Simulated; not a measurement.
MgS (rock salt)

```
CELL_PARAMETERS angstrom
      0.00000     2.59105     2.59105
      2.59105     0.00000     2.59105
      2.59105     2.59105     0.00000
ATOMIC_POSITIONS crystal
  Mg 0.00000 0.00000 0.00000
  S  0.50000 0.50000 0.50000
```

Grid over V/V₀ and (c/a)/(c/a)₀, subscript 0 meaning the relaxed cell; the conventional c axis lies along z; no internal relaxation.

Computed with PBEsol (plane waves to 420 eV, PAW, scalar-relativistic). k mesh 11×11×11 (Γ-centred), Fermi-Dirac smearing 0.05 eV. Compression counts positive. MgS was relaxed with its symmetry unable to fall. The relaxation of MgS began in P3_121 and ended in this group.

At one point of the scan the stress tensor (GPa) is:

```
   -1.3      0.0      0.0
    0.0     -1.3      0.0
    0.0      0.0      3.5
```

### Question
Which point is it?
A) V/V₀ = 0.960, (c/a)/(c/a)₀ = 0.920
B) V/V₀ = 0.980, (c/a)/(c/a)₀ = 1.000
C) V/V₀ = 1.000, (c/a)/(c/a)₀ = 0.960
D) V/V₀ = 1.000, (c/a)/(c/a)₀ = 0.920

### Answer
C, V/V₀ = 1.000, (c/a)/(c/a)₀ = 0.960

(A scan under strain: stresses follow from slopes of the energy per volume, elastic moduli from its curvatures.)
